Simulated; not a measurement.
Input file for the program:

Input:
```yaml
crystal:
  lattice:
    - [6.8097814707, 0.0, 0.0]
    - [-3.4048907354, 5.8974437479, 0.0]
    - [0.0, 0.0, 3.3569290919]
  atoms:
    - { symbol: Ti, position: [0.0, 0.7648547017, 0.0] }
    - { symbol: Ti, position: [0.7648547017, 0.0, 0.0] }
    - { symbol: Ti, position: [0.2351452983, 0.2351452983, 0.0] }
    - { symbol: Ti, position: [0.0, 0.3947383928, 0.5] }
    - { symbol: Ti, position: [0.3947383928, 0.0, 0.5] }
    - { symbol: Ti, position: [0.6052616072, 0.6052616072, 0.5] }
    - { symbol: Ge, position: [0.3333333333, 0.6666666667, 0.0] }
    - { symbol: Ge, position: [0.6666666667, 0.3333333333, 0.0] }
    - { symbol: B, position: [0.0, 0.0, 0.5] }
kpoints:
  mp_grid: { grid: [7, 7, 12] }
  band_path:
    path:
      - [[0.0, 0.0, 0.0], [0.5, 0.0, 0.0], [0.3333333333, 0.3333333333, 0.0], [0.0, 0.0, 0.0], [0.0, 0.0, 0.5], [0.5, 0.0, 0.5], [0.3333333333, 0.3333333333, 0.5], [0.0, 0.0, 0.5]]  # Γ-M-K-Γ-A-L-H-A
      - [[0.5, 0.0, 0.5], [0.5, 0.0, 0.0]]  # L-M
      - [[0.3333333333, 0.3333333333, 0.5], [0.3333333333, 0.3333333333, 0.0]]  # H-K
    npoints: 12
hamiltonian:
  xc: r2scan
  pseudopotentials: { paw: { folder: ./paw }, kind: paw }
scf:
  n_extra_bands: 18
  convergence: { dr2_threshold: 0.0000000001 }
  occupations: { method: gaussian, width: 0.05 }
checkpoint: { write: metal.run }
output:
  forces: true
  stress: true
  eigenvalues: true
  cutoff_correction: 700 eV
  dos:
    e_range: [-15.0, 12.0]
    de: 0.05
    nscf_kmesh: { grid: [11, 11, 18] }
    projected: { site_lists: { cell: [B, Ge, Ti] } }
```

Output (shortened):

```
Pseudopotential: Ti, paw, valence charge 12
Pseudopotential: Ge, paw, valence charge 14
Pseudopotential: B, paw, valence charge 3
Functional definition: r2SCAN
Crystal: 9 atoms, lattice volume = 134.815 Å³
Basis set: ecut = 500 eV, 3445 PW (Γ), exchange–correlation on 200×200×100 points (64 copies of the dense FFT grid, shifted against one another)
Bands: 70, of which v1, the nominal top of the filled ones, is band 52 counted from 1 (51 counted from 0)
Symmetry: 12 space group operations
Space group: P-62m (ITA 189), of the structure as read, at distance tolerance 5.1e-5 Å
k-points: 56 of 588 (time reversal used)
SCF iter   1: F=—  HF=-23797.992226 eV  |F-HF|=—  |Δ(HF+E_count)|=         —  Δρ=7.34e-2  dr2=2.18e1  dr2_τ=5.49e-1  ethr=3.10e-3  ⟨swp⟩=5.0  Hψ=12010  notcnv=0  defer=42
preconditioner: auto → Kerker (q_TF=auto, 2.609 Å⁻¹)
SCF iter   2: F=—  HF=-23795.634388 eV  |F-HF|=—  |Δ(HF+E_count)|=    2.36e0  Δρ=4.09e-2  dr2=4.90e0  dr2_τ=1.76e-1  ethr=3.10e-3  ⟨swp⟩=2.1  Hψ=7217  notcnv=0  defer=741
SCF iter   3: F=—  HF=-23795.212886 eV  |F-HF|=—  |Δ(HF+E_count)|=   4.22e-1  Δρ=3.28e-2  dr2=4.53e0  dr2_τ=1.44e-1  ethr=3.10e-3  ⟨swp⟩=2.3  Hψ=5459  notcnv=0  defer=742
SCF iter   4: F=—  HF=-23794.819980 eV  |F-HF|=—  |Δ(HF+E_count)|=   3.93e-1  Δρ=9.53e-3  dr2=2.51e-1  dr2_τ=4.28e-3  ethr=3.10e-3  ⟨swp⟩=2.5  Hψ=4410  notcnv=0  defer=741
SCF iter   5: F=—  HF=-23794.793971 eV  |F-HF|=—  |Δ(HF+E_count)|=   2.60e-2  Δρ=3.20e-3  dr2=2.13e-2  dr2_τ=7.95e-4  ethr=2.44e-4  ⟨swp⟩=2.1  Hψ=5494  notcnv=0  defer=736
SCF iter   6: F=—  HF=-23794.792461 eV  |F-HF|=—  |Δ(HF+E_count)|=   1.51e-3  Δρ=9.86e-4  dr2=1.82e-3  dr2_τ=5.45e-5  ethr=2.07e-5  ⟨swp⟩=2.0  Hψ=5024  notcnv=0  defer=736
SCF iter   7: F=—  HF=-23794.792035 eV  |F-HF|=—  |Δ(HF+E_count)|=   4.27e-4  Δρ=3.98e-4  dr2=2.55e-4  dr2_τ=3.58e-6  ethr=1.77e-6  ⟨swp⟩=2.0  Hψ=4722  notcnv=0  defer=736
SCF iter   8: F=—  HF=-23794.792064 eV  |F-HF|=—  |Δ(HF+E_count)|=   2.99e-5  Δρ=1.39e-4  dr2=4.21e-5  dr2_τ=9.23e-7  ethr=2.47e-7  ⟨swp⟩=2.0  Hψ=4722  notcnv=0  defer=736
SCF iter  14: F=-23794.792065 eV  HF=-23794.792065 eV  |F-HF|=2.91e-11  |Δ(HF+E_count)|=    0.00e0  Δρ=8.84e-8  dr2=2.00e-11  dr2_τ=4.05e-13  ethr=1.00e-12  ⟨swp⟩=9.8  Hψ=16650  notcnv=0
SCF 1 converged in 14 iterations: F = -23794.792065 eV  dr2 = 2.00e-11
NSCF: frozen V_eff on 111 k-points
NSCF: frozen V_eff on 160 k-points
SCF converged after 14 iterations
Free energy (F): -23794.792065 eV
Harris-Foulkes:  -23794.792065 eV  (|F-HF|=2.91e-11)
Internal energy: -23794.787967 eV  (E = F + TS)
E sigma→0 (E₀):  -23794.790016 eV
Entropy (-TS):   -0.004098 eV (-0.455 meV/atom)
Estimated correction to a cutoff of 700 eV: -0.025861 eV
Fermi energy:    13.622783 eV
--- Per-component energies (eV) ---
  E_band       = -1118.964156
  E_kinetic    = 1919.428476
  E_local      = -8779.905897  (includes V_loc(G=0)·N_el)
  E_nonlocal   = 802.479925
  E_hartree    = 3848.367057
  E_xc         = -840.669569
  E_vxc        = -1148.829838  (∫ρ·V_xc dr)
  E_paw        = -10433.752494  (= ΣΔE_a)
  E_vpaw       = -1680.066042  (= ΣTr[D̂ρ^β])
  E_aug_tail   = -0.000151  (compensation charges beyond the density's cutoff)
  E_vtau       = 71.195047  (kinetic-family band-sum trace: ∫τ·v_τ [+ j·A + Jᵃ·Aᵃ] dr)
  E_ewald      = -10307.024613
  E_core_change = -3.710702  (= ΣΔE_core)
  E_smearing   = -0.004098  (= −TS)
  E_closure    =  0.000000  (closes the sum)
  Σ components = -23794.792065   (vs F -23794.792065, Δ=0.00e0)
  [band-id]    e_kinetic+e_local+e_nonlocal+2·e_hartree+e_vxc+e_vpaw+e_augmentation_tail+e_vtau = -1118.964366   (vs E_band -1118.964156, Δ=-2.10e-4)
--- Forces (eV/Å), atoms counted from 1 ---
  atom   1  Ti    -0.00004145     0.00007180     0.00000000
  atom   2  Ti     0.00008290     0.00000000     0.00000000
  atom   3  Ti    -0.00004145    -0.00007180     0.00000000
  atom   4  Ti     0.00000073    -0.00000126     0.00000000
  atom   5  Ti    -0.00000145     0.00000000     0.00000000
  atom   6  Ti     0.00000073     0.00000126     0.00000000
  atom   7  Ge     0.00000000     0.00000000     0.00000000
  atom   8  Ge     0.00000000     0.00000000     0.00000000
  atom   9  B      0.00000000     0.00000000     0.00000000
  max |Σ_I F_I| component: 4.62e-18 eV/Å
--- Stress (GPa, compression-positive) ---
       -0.000152       0.000000       0.000000
        0.000000      -0.000152       0.000000
        0.000000       0.000000       0.000809
  P = ⅓ Tr σ = 0.0002 GPa (0.002 kbar)
--- Band table (eV; the first three rows and the last of 56) ---
  k-point 0: bands = ["-45.3149", "-45.2913", "-45.2913", "-45.1178", "-45.0827", "-45.0827", "-20.6754", "-20.6530", "-20.6178", "-20.6178", "-20.5559", "-20.5559", "-20.5126", "-20.4355", "-20.4355", "-20.3563", "-20.3359", "-20.3359", "-20.2198", …
  k-point 1: bands = ["-45.3132", "-45.2907", "-45.2907", "-45.1186", "-45.0822", "-45.0822", "-20.6705", "-20.6503", "-20.6176", "-20.6176", "-20.5601", "-20.5601", "-20.5137", "-20.4513", "-20.4513", "-20.3630", "-20.3239", "-20.3239", "-20.2217", …
  k-point 2: bands = ["-45.3084", "-45.2892", "-45.2892", "-45.1206", "-45.0810", "-45.0810", "-20.6567", "-20.6428", "-20.6202", "-20.6202", "-20.5721", "-20.5721", "-20.5155", "-20.4792", "-20.4792", "-20.3835", "-20.3030", "-20.3030", "-20.2289", …
  k-point 55: bands = ["-45.2856", "-45.2849", "-45.2833", "-45.1302", "-45.0758", "-45.0758", "-20.6731", "-20.6714", "-20.6310", "-20.6205", "-20.6099", "-20.6044", "-20.5491", "-20.4747", "-20.4651", "-20.4592", "-20.3338", "-20.3222", "-20.2655", …
```

Cost: about 10 core-minutes (a rough figure) on shared cores.

The workflow started from a Materials Project entry (that database holds measured and hypothetical structures alike); the Crystallography Open Database copy checked does not list it. Its standing as an ambient phase is unchecked. The cell was relaxed with r²SCAN under the symmetry of its start; whether a distortion lowers the energy is not shown. The run is not spin-polarised. Scalar-relativistic: spin–orbit coupling is off unless named, which matters more the heavier the elements.

Potentials: the earlier of the program's two PAW sets. The files were generated under PBE; for other functionals the program regenerates the frozen cores, and for LDA and PBEsol the local potential too.

The program is a plane-wave DFT code.
